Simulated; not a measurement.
## Which arrangement of a defect in zincblende GaP is lowest?

Calculated with an electronic-structure code (density functional theory, PAW, plane waves); no spin–orbit coupling unless a column names it. Supercell Bi2Ga30P32, charge 0, a = 10.877 Å, b = 10.877 Å, c = 10.877 Å, α = 90.00°, β = 90.00°, γ = 90.00°, the single k point (¼, ¼, ¼) without its symmetry partners. All starts hold the same atoms, so total energies compare directly. Each was relaxed with PBEsol in a fixed cell; other functionals are single points on PBEsol atoms.

Starts (places in fractions of the cell):
- start 1: Bi started on a Ga site and Bi started on a Ga site, 9.42 Å apart on the ideal sites at (0.500, 0.500, 0.500; 0.000, 0.000, 0.000)
- start 2: Bi started on a Ga site and Bi started on a Ga site, 6.66 Å apart on the ideal sites at (0.500, 0.500, 0.500; 0.250, 0.250, 0.000)
- start 3: Bi started on a Ga site and Bi started on a Ga site, 5.44 Å apart on the ideal sites at (0.500, 0.500, 0.500; 0.000, 0.500, 0.500)
- start 4: Bi started on a Ga site and Bi started on a Ga site, 3.85 Å apart on the ideal sites at (0.500, 0.500, 0.500; 0.250, 0.250, 0.500)

Which start is likely to end lowest, and by about how much?

PBEsol: start 4, by 0.04 eV over the next; r²SCAN: start 4, by 0.02 eV over the next; HSE06: start 4, by 0.05 eV over the next.

| start | PBEsol energy above the lowest (eV) | r²SCAN energy above the lowest (eV) | HSE06 energy above the lowest (eV) | moment (μB; PBEsol, HSE06) | nearest atoms at the end (Å) |
| --- | --- | --- | --- | --- | --- |
| start 1 | 0.07 | 0.07 | 0.10 | 0 (no spin) | P 2.67, P 2.68, P 2.68, P 2.68 |
| start 2 | 0.04 | 0.02 | 0.05 | 0 (no spin) | P 2.67, P 2.67, P 2.68, P 2.71 |
| start 3 | 0.05 | 0.05 | 0.07 | 0 (no spin) | P 2.67, P 2.67, P 2.67, P 2.67 |
| start 4 | 0.00 | 0.00 | 0.00 | 0 (no spin) | P 2.67, P 2.67, P 2.68, P 2.69 |

The functionals agree on the lowest. The two lowest structures lie within 0.05 eV by HSE06, inside the errors of such a cell. In start 3 the two lie half a cell apart, so each meets a partner on both sides. By HSE06, against the pair started farthest apart (start 1), the nearest (start 4) lies 0.10 eV lower; the far pair isn't yet free of its partner and images.

Nearest atoms count from the first placed atom, else from the first vacant site. Each end is a point of small forces, not tested as a minimum, and a lower structure may exist that no start reached.

Wall-clock times with 64 atoms in the input: r2SCAN single point (4 runs), 7.5 to 12 s each; PBEsol relaxation (4 runs), 13 to 20 s each; HSE06 single point (4 runs), 46 to 51 s each. They ran on one NVIDIA H100 GPU, with 4 threads of AMD EPYC 7R13. Launch command: `dft run in.yaml --threads 4 --pin off --max-ram 42750MiB --runs-dir r --events-out ev --progress --plain --backend cuda --devices 0, --max-vram 37GiB`. The times give a sense of scale, and aren't a controlled comparison. The hosts were shared with other jobs. The program was a development build.
